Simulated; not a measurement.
Input file for the unnamed code:

Unnamed-code input:
```yaml
crystal:
  lattice:
    - [0.0, 4.1371199308, 4.4452271104]
    - [2.4605811693, 0.0, 4.4452271104]
    - [2.4605811693, 4.1371199308, 0.0]
  atoms:
    - { symbol: Al, position: [0.0828251898, 0.4171748102, 0.0828251898] }
    - { symbol: Al, position: [0.4171748102, 0.0828251898, 0.4171748102] }
    - { symbol: Al, position: [0.1671748102, 0.8328251898, 0.1671748102] }
    - { symbol: Al, position: [0.8328251898, 0.1671748102, 0.8328251898] }
    - { symbol: W, position: [0.75, 0.75, 0.75] }
    - { symbol: W, position: [0.5, 0.5, 0.5] }
kpoints:
  mp_grid: { grid: [11, 11, 11] }
basis: { xc_grid: 2 }
hamiltonian:
  xc: pbesol
  pseudopotentials: { kind: paw }
scf:
  occupations: { method: gaussian, width: 0.1 }
relax:
  f_tol: 0.002
  max_steps: 60
  cell: { stress_tol: 0.015 }
output: { eigenvalues: true }
```

Output (shortened):

```
Relaxation: its limit of steps is 60 (relax.max_steps)
Pseudopotentials: kind: paw
Pseudopotential: Al, paw, valence charge 3
Pseudopotential: W, paw, valence charge 14
Functional definition: PBEsol
Crystal: 6 atoms, lattice volume = 90.502 Å³
Basis set: ecut = 420 eV, 1755 PW (Γ), exchange–correlation on 90×72×72 points (8 copies of the dense FFT grid, shifted against one another)
Bands: 26, of which v1, the nominal top of the filled ones, is band 20 counted from 1 (19 counted from 0)
Symmetry: 8 space group operations
Space group: Fddd (ITA 70), of the structure as read, at distance tolerance 4.5e-5 Å
k-points: 216 of 1331
PAW frozen core: Al, regenerated for the run's functional, and the local potential with it
PAW frozen core: W, regenerated for the run's functional, and the local potential with it
Initial wavefunctions: pseudopotential atomic-orbital guess
Eigensolver: davidson
Functional: x = pbesol(κ = 0.804, μ = 0.12345679012345678), c = pbesol(β = 0.046)
all-band conjugate gradients solve this SCF's bands
SCF 1 converged in 6 iterations: F = -22611.633499 eV  dr2 = 1.50e-8
relax step   1: F+E_penalty+E_count = -22611.63349890 eV  Δ(F+E_penalty+E_count) = +0.000e0 eV  max|allowed force component| = 1.465e-2 eV/Å  Δτ_max = 0.0000 Å  P = +0.006 GPa  Ω = 90.502 Å³  (6 SCF iters, dr2 threshold 1.00e-7 eV, accepted)
density extrapolation: transplant  |δρ|_rms = 3.393e-2 e/Å³  SAD shift = 2.195e-4 e/Å³
Crystal: 6 atoms, lattice volume = 90.502 Å³
Initial density: handed on by an earlier stage of this run
Initial wavefunctions: those handed on with the density
SCF 2 converged in 6 iterations: F = -22611.633546 eV  dr2 = 1.60e-12
relax step   2: F+E_penalty+E_count = -22611.63354612 eV  Δ(F+E_penalty+E_count) = -4.722e-5 eV  max|allowed force component| = 6.201e-4 eV/Å  Δτ_max = 0.0015 Å  P = -0.011 GPa  Ω = 90.502 Å³  energy of the carried Pulay correction = +1.269e-7 eV  (6 SCF …
density extrapolation: transplant  |δρ|_rms = 3.393e-2 e/Å³  SAD shift = 1.000e-4 e/Å³
Crystal: 6 atoms, lattice volume = 90.492 Å³
SCF 3 converged in 7 iterations: F = -22611.633550 eV  dr2 = 1.96e-16
relax step   3: F+E_penalty+E_count = -22611.63354985 eV  Δ(F+E_penalty+E_count) = -3.730e-6 eV  max|allowed force component| = 2.106e-4 eV/Å  Δτ_max = 0.0001 Å  P = +0.006 GPa  Ω = 90.492 Å³  energy of the carried Pulay correction = +3.572e-6 eV  (7 SCF …
Crystal: 6 atoms, lattice volume = 90.492 Å³
Initial wavefunctions: pseudopotential atomic-orbital guess (no wavefunctions were taken with the density)
SCF 4 converged in 8 iterations: F = -22611.633544 eV  dr2 = 1.22e-16
relax step   4: F+E_penalty+E_count = -22611.63354359 eV  Δ(F+E_penalty+E_count) = +6.266e-6 eV  max|allowed force component| = 2.102e-4 eV/Å  Δτ_max = 0.0000 Å  P = +0.006 GPa  Ω = 90.492 Å³  stress off target by 1.48e-2 GPa  SCF on the basis re-selected at …
SCF converged after 8 iterations
Stability not checked: this state was not tested for a lower state beside it, because too few of the mixer's solves of this state at the end of the SCF gave a …
Free energy (F): -22611.633544 eV
Harris-Foulkes:  -22611.633544 eV  (|F-HF|=1.46e-11)
Internal energy: -22611.621896 eV  (E = F + TS)
E sigma→0 (E₀):  -22611.627720 eV
Entropy (-TS):   -0.011648 eV (-1.941 meV/atom)
Fermi energy:    12.763323 eV
--- Per-component energies (eV) ---
  E_band       = -306.470312
  E_kinetic    = 998.551705
  E_local      = -2210.732555  (includes V_loc(G=0)·N_el)
  E_nonlocal   = 50.513347
  E_hartree    = 861.361326
  E_xc         = -690.175546
  E_vxc        = -596.583291  (∫ρ·V_xc dr)
  E_paw        = -18692.960543  (= ΣΔE_a)
  E_vpaw       = -270.942031  (= ΣTr[D̂ρ^β])
  E_aug_tail   = -0.000138  (compensation charges beyond the density's cutoff)
  E_ewald      = -2928.699631
  E_core_change = 0.520140  (= ΣΔE_core)
  E_smearing   = -0.011648  (= −TS)
  E_closure    = 0.000000  (closes the sum)
  Σ components = -22611.633544   (vs F -22611.633544, Δ=0.00e0)
--- Forces (eV/Å), atoms counted from 1 ---
  atom   1  Al     0.00000000    -0.00021017     0.00000000
  atom   2  Al     0.00000000     0.00021017     0.00000000
  atom   3  Al     0.00000000     0.00021017     0.00000000
  atom   4  Al     0.00000000    -0.00021017     0.00000000
  atom   5  W      0.00000000     0.00000000     0.00000000
  atom   6  W      0.00000000     0.00000000     0.00000000
  max |Σ_I F_I| component: 0.00e0 eV/Å
--- Stress (GPa, compression-positive) ---
       -0.002490       0.000000       0.000000
        0.000000       0.014775       0.000000
        0.000000       0.000000       0.006314
  P = ⅓ Tr σ = 0.0062 GPa (0.062 kbar)
  The stress holds the Pulay correction. Without it, at fixed plane waves, as pw.x and ABINIT print it: P = -0.0517 GPa
  The stress includes an estimate of the error left by incomplete SCF convergence (largest component 0.0000 GPa).
--- Band table (eV; the first three rows and the last of 216) ---
  k-point 0: bands = ["-60.3996", "-60.3889", "-24.7722", "-24.7366", "-24.6436", "-24.6301", "-24.5964", "-24.5778", "2.5181", "7.6630", "9.1501", "9.3049", "9.9032", "10.1177", "10.4839", "10.8531", "10.9151", "11.0989", "12.0678", "12.3618", "13.3502", …
  k-point 1: bands = ["-60.3994", "-60.3891", "-24.7713", "-24.7363", "-24.6456", "-24.6315", "-24.5945", "-24.5779", "2.6167", "7.6610", "8.8190", "9.2884", "9.5177", "10.5247", "10.7122", "10.8450", "11.0176", "11.0973", "11.9841", "12.3390", "13.0162", …
  k-point 2: bands = ["-60.3990", "-60.3895", "-24.7693", "-24.7350", "-24.6534", "-24.6324", "-24.5907", "-24.5781", "2.9092", "7.6164", "8.2195", "9.0471", "9.4217", "10.4076", "10.5892", "11.0351", "11.3039", "11.5720", "11.9462", "12.2831", "12.6631", …
  k-point 215: bands = ["-60.3943", "-60.3941", "-24.7187", "-24.7137", "-24.6947", "-24.6899", "-24.5729", "-24.5728", "4.6327", "4.6342", "8.2987", "8.5657", "10.0757", "10.3260", "10.7623", "10.8840", "11.6265", "11.6370", "12.2272", "12.3112", "13.5164", …
  band table: 26 of 26 bands, residual norms ≤ 1.0e-3 eV
--- Relaxed structure (3 steps of the walk, 3 accepted, 1 SCFs on fresh bases) ---
  F+E_penalty+E_count = -22611.63354359 eV   max|allowed force component| = 2.102e-4 eV/Å   (the final SCF, on the basis selected at the relaxed cell)
to start a new deck from the relaxed geometry:
  cell:  # Å, volume = 90.4924 Å³
    - [0.0, 4.136657617814686, 4.445670108947122]
    - [2.4603422073396324, 0.0, 4.445670108947122]
    - [2.4603422073396324, 4.136657617814686, 0.0]
  atoms:
    - { symbol: Al, position: [0.08301564821037785, 0.4169843517896221, 0.08301564821037777] }
    - { symbol: Al, position: [0.41698435178962234, 0.08301564821037768, 0.41698435178962223] }
    - { symbol: Al, position: [0.16698435178962223, 0.8330156482103778, 0.16698435178962212] }
    - { symbol: Al, position: [0.8330156482103779, 0.16698435178962218, 0.8330156482103777] }
    - { symbol: W, position: [0.75, 0.7500000000000002, 0.7499999999999999] }
    - { symbol: W, position: [0.5, 0.49999999999999994, 0.5] }
```

Cost: about 2.0 core-minutes (a rough figure) on shared cores.

The start of the workflow was typed in or built on a structure type; neither database checked (COD, Materials Project) lists it. Whether it is the stable phase at ambient conditions was not checked. Symmetry was held in the PBEsol relaxation; its stability against distortions is not shown here. No spin polarisation was allowed. Spin–orbit coupling is left out wherever it is not named.

Potentials: the later of the program's two PAW sets.

The unnamed code is a plane-wave DFT program.
